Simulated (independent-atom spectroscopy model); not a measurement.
## NiB₂W₂: neutron scattering length density

Material: NiB₂W₂, density 14.51 g/cm³ (from a DFT-relaxed cell). Computed from tabulated neutron scattering lengths and cross sections; absorption goes as the wavelength, and magnetic scattering is left out.

Input settings:

```yaml
task: "neutron"
elements: ["Ni", "B", "W"]
counts: [1, 2, 2]
density: 14.51   # g/cm^3
wavelength: 4.75   # A
hydrogen: "none present"
```

Wavelength 4.75 Å.

```
Scattering length density                                : 5.93 × 10⁻⁶ Å⁻²
Absorption coefficient                                   : 81.1 cm⁻¹
Incoherent coefficient                                   : 0.231 cm⁻¹
N × coherent cross section (no crystal structure)        : 0.513 cm⁻¹
1/e length, absorption and incoherent                    : 0.123 mm
X-ray scattering length density at Cu Kα (rₑNΣf₁, Henke) : 95.0 × 10⁻⁶ Å⁻²
```
